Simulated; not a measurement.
InS in space group Pnnm (No. 58; In on 4g, S on 4g), PBEsol (plane waves, PAW). The conduction-band minimum lies on the Y–Γ line, 43 % of the way from Y, with 2 equivalent valleys. Second derivatives d²E/dk² of the lowest band at one valley (eV·Å²), along Cartesian directions:

```json
[
 {"direction": "[100]", "d²E/dk²": "16.79"},
 {"direction": "[010]", "d²E/dk²": "62.49"},
 {"direction": "[001]", "d²E/dk²": "17.94"},
 {"direction": "[110]", "d²E/dk²": "39.69"},
 {"direction": "[101]", "d²E/dk²": "17.37"},
 {"direction": "[011]", "d²E/dk²": "40.27"}
]
```

Q: Find the principal effective masses, the density-of-states mass and the conductivity mass.

A: Off-diagonal terms follow from H_xy = H[110] − (H_xx + H_yy)/2, and m*/mₑ = 7.620 eV·Å² over each eigenvalue: 0.12, 0.42, 0.45. One valley's DOS mass (m₁m₂m₃)^(1/3) = 0.29, conductivity mass 3/(Σ 1/mᵢ) = 0.24 mₑ.

Q: What effective density of states Nc follows at 300 K for parabolic valleys?

A: Nc = 2.509e19 × 2 × (0.29)^(3/2) ≈ 7.8e18 cm⁻³.

The workflow started from a Materials Project entry (that database holds measured and hypothetical structures alike); the Crystallography Open Database files this formula in space group No. 58, but the cells were not matched. Whether it is the stable phase at ambient conditions was not checked. The cell was relaxed with PBEsol under the symmetry of its start; whether a distortion lowers the energy is not shown. Scalar-relativistic: spin–orbit coupling is off unless named, which matters more the heavier the elements.

Potentials: the later of the program's two PAW sets.

Edges and masses are those of Kohn–Sham bands, whose gap is no quasiparticle gap.
